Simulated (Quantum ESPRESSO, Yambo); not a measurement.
Quasiparticle gap of Ag$_{2}$HgS$_{2}$

```cif
data_Ag4Hg2S4
_chemical_formula_sum 'S4 Ag4 Hg2'
_space_group_name_H-M_alt 'P 1'
_space_group_IT_number 1
_cell_length_a 4.19811
_cell_length_b 7.98015
_cell_length_c 6.82305
_cell_angle_alpha 90.000
_cell_angle_beta 110.239
_cell_angle_gamma 90.000
loop_
_space_group_symop_operation_xyz
  'x, y, z'
loop_
_atom_site_label
_atom_site_type_symbol
_atom_site_fract_x
_atom_site_fract_y
_atom_site_fract_z
_atom_site_occupancy
S1 S 0.81008 0.87522 0.26529 1
S2 S 0.18992 0.12478 0.73471 1
S3 S 0.18992 0.37522 0.23471 1
S4 S 0.81008 0.62478 0.76529 1
Ag1 Ag 0.61957 0.15010 0.40235 1
Ag2 Ag 0.38043 0.84990 0.59765 1
Ag3 Ag 0.38043 0.65010 0.09765 1
Ag4 Ag 0.61957 0.34990 0.90235 1
Hg1 Hg 0.00000 0.50000 0.50000 1
Hg2 Hg 0.00000 0.00000 0.00000 1
```

The geometry is that of Materials Project entry mp-9635, symmetrised and not relaxed again.

Starting point: norm-conserving PBEsol (Quantum ESPRESSO, 82 Ry, without SOC). G0W0 in Yambo: 4×1×2 Γ-centred k mesh, bands 25 to 264 and a 6 Ry block in the screening, 264 bands in G with the Bruneval-Gonze terminator, plasmon pole fitted at 27.2 eV.

```json
{
  "PBEsol gap along the band path": "0.35 eV",
  "PBEsol gap between the mesh's edge points (Γ → Γ)": "0.35 eV",
  "G0W0 gap between the same points": "0.86 eV"
}
```

| k point | band | E PBEsol (eV) | E QP (eV) | shift (eV) | Z |
|---|---|---|---|---|---|
| Γ | VB | 0.00 | -0.28 | -0.28 | 0.78 |
| Γ | CB | 0.35 | 0.58 | 0.24 | 0.79 |
| (0, 0, -0.5) | VB | -0.18 | -0.51 | -0.33 | 0.78 |
| (0, 0, -0.5) | CB | 1.67 | 1.93 | 0.25 | 0.80 |
| (-0.5, 0, 0) | VB | -0.25 | -0.59 | -0.33 | 0.78 |
| (-0.5, 0, 0) | CB | 2.24 | 2.52 | 0.28 | 0.81 |
| (-0.5, 0, -0.5) | VB | -0.25 | -0.57 | -0.32 | 0.78 |
| (-0.5, 0, -0.5) | CB | 1.83 | 2.13 | 0.31 | 0.80 |

Energies count from the PBEsol valence-band maximum.

Nearest settings tried, and what they do to the gap: 186 bands in W, 186 bands in G: +34 meV; 5 Ry block (263 vectors against 357): -13 meV; 2×1×1 mesh: -44 meV. So the settings aren't converged at that level. The k mesh is coarse.

Spin-orbit coupling is left out, which matters for elements this heavy: edges can move by tenths of an eV. So small a PBEsol gap in heavy elements may be inverted, where one-shot corrections to single bands mislead.
